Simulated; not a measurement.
Sr₂TaNO₃:
Space group Immm (No. 71); a = 4.0042 Å, b = 4.0542 Å, c = 12.6627 Å, α = 90.00°, β = 90.00°, γ = 90.00°

```tsv
atom	site	symmetry	x	y	z
Sr	4i	mm2	0.0000	0.0000	0.3547
Ta	2a	mmm	0.0000	0.0000	0.0000
N	2d	mmm	0.0000	0.5000	0.0000
O	4i	mm2	0.0000	0.0000	0.1605
O	2b	mmm	0.5000	0.0000	0.0000
```
(The calculation used a cell of 7 atoms; values per cell refer to that cell.)

Relaxed at zero pressure with r²SCAN (plane waves, PAW).

Q: The volume is lowered by 9 % and shape and atoms relax at that volume. What pressure results, and how do the axes share the change?

A: 17.4 GPa; a -3.0 %, b -2.9 %, c -3.4 %; the energy rises by 65 meV/atom.

Q: The gap sampled on the k-mesh is 1.07 eV before. And after?

A: 0.85 eV.

Q: Give the new structure.

A: 
Space group Immm (No. 71); a = 3.885 Å, b = 3.935 Å, c = 12.235 Å, α = β = γ = 90.00°

```
atom  site  symmetry       x       y       z
----  ----  --------  ------  ------  ------
Sr      4i       mm2  0.0000  0.0000  0.3542
Ta      2a       mmm  0.0000  0.0000  0.0000
N       2d       mmm  0.0000  0.5000  0.0000
O       4i       mm2  0.0000  0.0000  0.1638
O       2b       mmm  0.5000  0.0000  0.0000
```

The phase is kept; no other phase was compared at this pressure.

The first step of the workflow began from a Materials Project structure, measured or hypothetical; the Crystallography Open Database copy checked does not list it. With N and O taken as one species the cell has the higher symmetry I4/mmm, so it may be an ordered model of a mixed-site phase. Its standing as an ambient phase is unchecked. The cell was relaxed with r²SCAN under the symmetry of its start; whether a distortion lowers the energy is not shown. No spin polarisation was allowed. Spin–orbit coupling is left out wherever it is not named.

Potentials: the later of the program's two PAW sets.
